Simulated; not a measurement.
**Question.** AlV₂C in space group P6_3/mmc (No. 194; Al on 2c, V on 4f, C on 2a) is relaxed with plane-wave PAW PBEsol. What lattice parameters of the conventional cell result?

**Answer.** a = 2.879 Å, c = 13.022 Å.

**Question.** Give the free coordinates with the occupied sites.

**Answer.** In one choice of origin and axes:

| atom | site | symmetry | x | y | z |
|---|---|---|---|---|---|
| Al | 2c | -6m2 | 0.3333 | 0.6667 | 0.2500 |
| V | 4f | 3m. | 0.6667 | 0.3333 | 0.0851 |
| C | 2a | -3m. | 0.0000 | 0.0000 | 0.0000 |

**Question.** Is it a metal or does it have a gap at this level?

**Answer.** No gap at this level.

Symmetry was held in the PBEsol relaxation. No spin polarisation was allowed.

Potentials: the earlier of the program's two PAW sets. The files were generated under PBE; for other functionals the program regenerates the frozen cores, and for LDA and PBEsol the local potential too.
